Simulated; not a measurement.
KNbO$_{3}$ (cubic perovskite)

```yaml
crystal:
  lattice:
    - [3.98670, 0.00000, 0.00000]
    - [0.00000, 3.98670, 0.00000]
    - [0.00000, 0.00000, 3.98670]
  atoms:
    - { symbol: K, position: [0.00000, 0.00000, 0.00000] }
    - { symbol: Nb, position: [0.50000, 0.50000, 0.50000] }
    - { symbol: O, position: [0.00000, 0.50000, 0.50000] }
    - { symbol: O, position: [0.50000, 0.50000, 0.00000] }
    - { symbol: O, position: [0.50000, 0.00000, 0.50000] }
```

The slice is a {110} plane (indices of the conventional cell) through the point (0.000, 0.000, 0.000) (fractional), spanned by u = [100] and v = [011] in vectors of this cell: u (3.99 Å) and v (5.64 Å, at 90° to u). It covers one period; positions are fractions (u, v).

The numbers are results of PBEsol (plane waves to 420 eV, PAW, scalar-relativistic), not measurements. k mesh 8×8×8. Near the nuclei the fields are pseudised (PAW); where an atom keeps semicore shells as valence, they peak there. KNbO3 is run without spin polarisation. KNbO3 was relaxed with its symmetry unable to fall. The PAW data are the program's earlier set. This is a high-temperature form of KNbO3.

Q: What is the valence density on the shortest Nb–O line in this plane (1.99 Å), at its minimum between the atoms?

A: 0.84 e/Å³.

Q: What is the ELF at the density minimum of the shortest Nb–O line in this plane (1.99 Å)?

A: 0.3.

Q: Sketch the electrostatic potential energy of an electron, from the cell's mean on this plane as a map.

A: 
| v \ u | 0.00 | 0.10 | 0.20 | 0.30 | 0.40 | 0.50 | 0.60 | 0.70 | 0.80 | 0.90 |
|---|---|---|---|---|---|---|---|---|---|---|
| 0.93 | x | x | <1.0 | 5.8 | 8.5 | 9.5 | 8.5 | 5.8 | <1.0 | x |
| 0.86 | <1.0 | <1.0 | 3.7 | 7.4 | 9.0 | 9.4 | 9.0 | 7.4 | 3.7 | <1.0 |
| 0.79 | 5.2 | 5.9 | 7.0 | 7.7 | 7.7 | 7.7 | 7.7 | 7.7 | 7.0 | 5.9 |
| 0.71 | 8.6 | 8.4 | 7.4 | 5.1 | 2.1 | <1.0 | 2.1 | 5.1 | 7.4 | 8.4 |
| 0.64 | 5.8 | 7.2 | 5.4 | <1.0 | <1.0 | <1.0 | <1.0 | <1.0 | 5.4 | 7.2 |
| 0.57 | x | x | 1.5 | <1.0 | x | x | x | <1.0 | 1.5 | x |
| 0.50 | x | x | x | x | x | x | x | x | x | x |
| 0.43 | x | x | 1.5 | <1.0 | x | x | x | <1.0 | 1.5 | x |
| 0.36 | 5.8 | 7.2 | 5.4 | <1.0 | <1.0 | <1.0 | <1.0 | <1.0 | 5.4 | 7.2 |
| 0.29 | 8.6 | 8.4 | 7.4 | 5.1 | 2.1 | <1.0 | 2.1 | 5.1 | 7.4 | 8.4 |
| 0.21 | 5.2 | 5.9 | 7.0 | 7.7 | 7.7 | 7.7 | 7.7 | 7.7 | 7.0 | 5.9 |
| 0.14 | <1.0 | <1.0 | 3.7 | 7.4 | 9.0 | 9.4 | 9.0 | 7.4 | 3.7 | <1.0 |
| 0.07 | x | x | <1.0 | 5.8 | 8.5 | 9.5 | 8.5 | 5.8 | <1.0 | x |
| 0.00 | x | x | x | 4.9 | 8.3 | 9.5 | 8.3 | 4.9 | x | x |

Values: electrostatic potential energy of an electron, from the cell's mean, in eV. Points within 0.8 Å of a nucleus are blanked (x), as the pseudised field means little there. Values under 1 eV are set to 1. The zero, the cell's mean, hangs on the PAW cores.
